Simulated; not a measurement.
## O-17 NMR of the central transition in NaZnAsH4O6

Cell: a Materials Project structure (computed, not necessarily an observed phase).

```cif
data_NaZnAsH4O6
_symmetry_space_group_name_H-M 'P-1'
_symmetry_Int_Tables_number 2
_cell_length_a 6.0056
_cell_length_b 6.2223
_cell_length_c 8.0677
_cell_angle_alpha 84.634
_cell_angle_beta 83.357
_cell_angle_gamma 88.616
loop_
_atom_site_label
_atom_site_type_symbol
_atom_site_symmetry_multiplicity
_atom_site_Wyckoff_symbol
_atom_site_fract_x
_atom_site_fract_y
_atom_site_fract_z
Na1 Na 1 a 0.0000 0.0000 0.0000
Na2 Na 1 e 0.5000 0.5000 0.0000
Zn Zn 2 i 0.6993 0.7681 0.3941
H5 H 2 i 0.8099 0.6476 0.8993
H7 H 2 i 0.7564 0.8300 0.7731
H9 H 2 i 0.9851 0.3988 0.8449
H11 H 2 i 0.8736 0.3549 0.0389
As As 2 i 0.1810 0.7395 0.6064
O15 O 2 i 0.3701 0.7430 0.4307
O17 O 2 i 0.9039 0.7534 0.5715
O19 O 2 i 0.2283 0.9421 0.7309
O21 O 2 i 0.2110 0.4965 0.7363
O23 O 2 i 0.7368 0.7910 0.8962
O25 O 2 i 0.8467 0.3481 0.9218
```

One atom of each set is listed.

The numbers come from a DFT calculation (r2SCAN, plane waves and PAW, scalar-relativistic, 500 eV cutoff, Γ-centred 4×4×3 k-points, Fermi–Dirac smearing 0.02 eV).

O-17 has I = 5/2 and Q = -25.58 mb (Pyykkö 2018); at 23.5 T its Larmor frequency is ν₀ = 135.7 MHz. Only the quadrupole interaction is simulated: positions count from each site's isotropic chemical shift, and J coupling is left out, as are shift anisotropy and dipolar coupling, which fast spinning averages.

(1) Simulate the second-order pattern (fast magic-angle spinning, Gaussian broadening 0.5 kHz) of site O17 (1 As at 1.72 Å, 1 Zn at 1.99 Å; also 1 H at 1.86 Å).

Results:

(1) The calculation gives C_Q = -9.52 MHz and η = 0.27, so ν_Q = 1.43 MHz and the centre of gravity lies at -30.2 ppm (-4.10 kHz).

(offset (kHz), height): (-10.54, 0), (-10.09, 5), (-9.64, 8), (-9.20, 9), (-8.75, 9), (-8.30, 10), (-7.85, 10), (-7.41, 15), (-6.96, 37), (-6.51, 54), (-6.07, 80), (-5.62, 94), (-5.17, 74), (-4.73, 66), (-4.28, 64), (-3.83, 64), (-3.38, 68), (-2.94, 78), (-2.49, 100), (-2.04, 98), (-1.60, 74), (-1.15, 60), (-0.70, 23), (-0.26, 1)

At O17 V_zz points along the shorter of its two bonds, to As (within 2°).

At this cell the r2SCAN pressure is -5 GPa, so with r2SCAN the cell would shrink if it were relaxed. The entry's cell may itself be off. The largest force is 1.0 eV/Å, so the atoms aren't at the calculated equilibrium and relaxing them would move these values.

Cost: a run of the calculation behind this (26 atoms in its input) took 2.8 min on one thread of Arm Neoverse V1. The command was `dft run input.yaml --threads 1 --pin off --max-ram 2560MiB --backend cpu --events-out ev --progress --plain --runs-dir out`. The host was shared with other jobs. The program was a development build.
